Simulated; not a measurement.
An input:

Input:
```yaml
crystal:
  lattice:
    - [1.2538154811, 0.7238907055, 6.2247187701]
    - [-1.2538154811, 0.7238907055, 6.2247187701]
    - [0.0, -1.447781411, 6.2247187701]
  atoms:
    - { symbol: C, position: [0.7356446989, 0.7356446989, 0.7356446989] }
    - { symbol: C, position: [0.8193566277, 0.8193566277, 0.8193566277] }
    - { symbol: C, position: [0.1806433723, 0.1806433723, 0.1806433723] }
    - { symbol: C, position: [0.2643553011, 0.2643553011, 0.2643553011] }
    - { symbol: C, position: [0.9587963757, 0.9587963757, 0.9587963757] }
    - { symbol: C, position: [0.0412036243, 0.0412036243, 0.0412036243] }
kpoints:
  mp_grid: { grid: [13, 13, 13] }
  band_path:
    path:
      - [[0.0, 0.0, 0.0], [0.5, 0.5, 0.5], [0.8243173049, 0.1756826951, 0.5]]  # Γ-T-H_2
      - [[0.5, -0.1756826951, 0.1756826951], [0.5, 0.0, 0.0], [0.0, 0.0, 0.0], [0.3378413475, -0.3378413475, 0.0]]  # H_0-L-Γ-S_0
      - [[0.6621586525, 0.0, 0.3378413475], [0.5, 0.0, 0.5], [0.0, 0.0, 0.0]]  # S_2-F-Γ
      - [VBM, CBM]
    npoints: 16
hamiltonian:
  xc: r2scan
  pseudopotentials: { kind: paw }
scf:
  n_extra_bands: 12
  convergence: { dr2_threshold: 0.0000000001 }
  occupations: { method: fixed }
checkpoint: { write: static.run }
output:
  forces: true
  stress: true
  eigenvalues: true
  cutoff_correction: 700 eV
  dos:
    e_range: [-15.0, 12.0]
    de: 0.05
    nscf_kmesh: { grid: [19, 19, 19] }
    projected: { site_lists: { cell: [C] } }
```

How many symmetry operations and irreducible k-points will the run report?

12 operations, 231 of 2197 k-points.

With a cutoff of 500 eV, how many plane waves at Γ?

881.

It took very roughly 40 core-seconds on shared server cores.

Space group R-3m. The start of the workflow was typed in or built on a structure type; the Crystallography Open Database files this formula in space group No. 166, but the cells were not matched. It is not the phase usual at ambient conditions (space group No. 194, 227). The r²SCAN relaxation kept the symmetry of its start; its stability against distortions is not shown here.

Potentials: the later of the program's two PAW sets.

The program is a plane-wave DFT code.
